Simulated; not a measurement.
An input:

Input:
```yaml
crystal:
  lattice:
    - [1.7213534577, -5.2021340239, 0.0]
    - [1.7213534577, 5.2021340239, 0.0]
    - [0.0, 0.0, 4.2767400868]
  atoms:
    - { symbol: Zr, position: [0.8589264604, 0.1410735396, 0.75] }
    - { symbol: Zr, position: [0.1410735396, 0.8589264604, 0.25] }
    - { symbol: Pt, position: [0.5922932043, 0.4077067957, 0.75] }
    - { symbol: Pt, position: [0.4077067957, 0.5922932043, 0.25] }
kpoints:
  mp_grid: { grid: [13, 13, 10] }
hamiltonian:
  xc: r2scan
  pseudopotentials: { kind: paw }
scf:
  occupations: { method: gaussian, width: 0.1 }
relax:
  f_tol: 0.01
  max_steps: 60
  cell: { stress_tol: 0.015 }
output: { eigenvalues: true }
```

Question: How many symmetry operations and irreducible k-points will the run report?

Answer: 8 operations, 294 of 1690 k-points.

Question: With a cutoff of 500 eV, how many plane waves at Γ?

Answer: 1943.

It took around 10 core-minutes (rough) on shared server cores.

Space group Cmcm. The first step of the workflow began from a Materials Project structure, measured or hypothetical; the Crystallography Open Database copy checked does not list it. COD files the formula under space group No. 221, so this cell is another polymorph or a model. Its standing as an ambient phase is unchecked. The r²SCAN relaxation kept the symmetry of its start; whether a distortion lowers the energy is not shown. No spin polarisation was allowed. Spin–orbit coupling is left out wherever it is not named.

Potentials: the later of the program's two PAW sets.

The program is a plane-wave DFT code.
